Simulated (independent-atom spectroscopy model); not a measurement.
Calculated: angle-resolved photoelectron peak ratio of a uniform film on a substrate, with effective attenuation lengths from TPP-2M inelastic mean free paths (nominal band gaps) corrected for elastic scattering by the single-scattering albedo, Dirac-Hartree-Slater cross sections, magic-angle geometry in the dipole approximation. Angles are from the surface normal. Film ZrO₂ (5.58 g/cm³) on Si (2.33 g/cm³), photon energy 1486.7 eV, peaks O 1s (film) and Si 2s (substrate).

Attenuation lengths: 1.57 nm for the film peak in the film, 2.09 nm for the substrate peak in the film and 2.75 nm in the substrate.

Problem. The model is R = R∞·[1 − exp(−d/(L_f cos θ))]/exp(−d/(L_s cos θ)), with L_f and L_s the lengths of the film and substrate peaks in the film, and R∞ = 1.903 the ratio of the two bulk signals. How thick is the film?

```
emission angle (°)  film/substrate ratio
                 0                  11.3
                10                  11.6
                20                  12.9
                30                  15.5
                40                  20.9
                45                  25.8
                50                  33.9
                55                  48.5
```

Solution. d = 3.9 nm. At normal emission 1 − exp(−d/L_f) = 0.916 and exp(−d/L_s) = 0.155, which gives R ≈ 11.3.
